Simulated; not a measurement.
A starting guess for PtS:

```
CELL_PARAMETERS angstrom
      0.00000     2.57500     2.57500
      2.57500     0.00000     2.57500
      2.57500     2.57500     0.00000
ATOMIC_POSITIONS crystal
  Pt 0.00000 0.00000 0.00000
  S  0.50000 0.50000 0.50000
```

Task: What pressure does the unnamed program at the PBE level (PAW) find here?

Result: -7.9 GPa.

Task: Cell and atoms are relaxed under the start's symmetry. What changes?

Result: The volume shrinks by 5.8 % and the energy changes by -26 meV/atom; space group Fm-3m. Structure at the end of this first relaxation, on a coarse k-mesh:
```
CELL_PARAMETERS angstrom
      0.00000     2.52388     2.52388
      2.52388     0.00000     2.52388
      2.52388     2.52388     0.00000
ATOMIC_POSITIONS crystal
  Pt 0.00000 0.00000 0.00000
  S  0.50000 0.50000 0.50000
```

The start of the workflow was typed in or built on a structure type; neither database checked (COD, Materials Project) lists it. COD files the formula under space group No. 131, so this cell is another polymorph or a model. Its standing as an ambient phase is unchecked. The cell was relaxed with PBE under the symmetry of its start; its stability against distortions is not shown here. No spin polarisation was allowed. Spin–orbit coupling is left out wherever it is not named.

Potentials: the earlier of the program's two PAW sets.
